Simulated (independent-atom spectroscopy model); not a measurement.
Simulated without chemical shifts from Dirac-Slater cross sections, dipole angular factors and TPP-2M paths; analyser transmission is flat. The TPP-2M gap parameter is set to 0, which shortens the paths if the solid is an insulator. Listed are full shells bound by more than 14 eV, with kinetic energy above 150 eV and area above 1 % of the strongest (a doublet is listed only if both partners pass the cuts on binding and kinetic energy, and then whole if its stronger partner passes 1 %); Auger lines and the 2s levels of N, O and F are left out, and shallow levels are bands in real solids. Conditions: photon energy 1486.7 eV, 90° between source and analyser; density 8.95 g/cm³.

**Question.** Every element of the compound shows at least one peak. Which elements are present, and in what ratio?

| binding energy (eV) | relative intensity |
| --- | --- |
| 24.7 | 5.3 |
| 31.4 | 2.6 |
| 50.6 | 2.8 |
| 88.6 | 16.3 |
| 91.4 | 8.4 |
| 139.8 | 9.6 |
| 167.6 | 100.0 |
| 320.2 | 34.1 |
| 366.2 | 14.8 |
| 449.8 | 12.6 |
| 1021.8 | 72.6 |
| 1044.9 | 36.1 |
| 1196.2 | 18.8 |

In this model the signal per atom, relative to the largest, is 1.00 for the peak at 167.6, 0.726 for the peak at 1021.8.

**Answer.** ErZn. Assignments: 24.7 Er 5p3/2, 31.4 Er 5p1/2, 50.6 Er 5s, 88.6 Zn 3p3/2, 91.4 Zn 3p1/2, 139.8 Zn 3s, 167.6 Er 4d, 320.2 Er 4p3/2, 366.2 Er 4p1/2, 449.8 Er 4s, 1021.8 Zn 2p3/2, 1044.9 Zn 2p1/2, 1196.2 Zn 2s. Intensity over signal per atom gives Er 100.0/1.00 ≈ 100, Zn 72.6/0.726 ≈ 100, in the ratio 1 : 1.
